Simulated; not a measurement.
Relaxed polymorphs of BeTe. Computed with PBEsol (plane waves to 420 eV, PAW, scalar-relativistic). One row is withheld; estimate it from its structure type, its coordination and the trend of the others.

| structure | coordination | E − E(first row) (eV/atom) | V (Å³/atom) | gap (eV, no SOC) |
|---|---|---|---|---|
| F-43m, cF8, zinc blende type | Te 4 (tetrahedral), Be 4 (tetrahedral) | 0.000 | 22.00 | 1.84 |
| P6₃/mmc, hP4, NiAs type | Te 6, Be 6 (octahedral) | 0.43 | 18.71 | 0.00 |
| Pmmm, oP4 | – | 0.71 | 19.06 | 0.00 |
| Fm-3m, cF8, rock salt type | Te 6 (octahedral), Be 6 (octahedral) | [?] | [?] | [?] |
| P4/mmm, tP2 | – | 0.79 | 20.28 | 0.00 |
| P6₄22, hP6 | – | 0.69 | 20.81 | 0.00 |

Problem. Some entries are withheld; supply them.

Solution. 
- Fm-3m, cF8, rock salt type, E − E(first row) (eV/atom): 0.45
- Fm-3m, cF8, rock salt type, V (Å³/atom): 18.63
- Fm-3m, cF8, rock salt type, gap (eV, no SOC): 0.00

The withheld cell: Fm-3m (No. 225), cF8, rock salt type; a = 5.3019 Å, b = 5.3019 Å, c = 5.3019 Å, α = 90.00°, β = 90.00°, γ = 90.00°; Te 4a (0.000, 0.000, 0.000); Be 4b (0.500, 0.500, 0.500). Coordination numbers (neighbours up to the widest gap in distance over summed covalent radii, below 1.35; n+m marks a second, longer set; metal–metal contacts left out).

 2 generated cells of layers, chains or molecules, poorly bound without dispersion, are left out. Each run could gain symmetry but not lose that of its start, so entries can be saddle points. From databases, or of a type measured for this composition: F-43m, cF8, zinc blende type; the others are generated cells (placed on structure types, drawn at random, substituted or restacked) that were not matched to a known phase here. Energies are at zero temperature and pressure, without zero-point motion. No spin polarisation in the result. Spin-orbit coupling is missing; with elements this heavy it can move band edges by tenths of an eV or more.
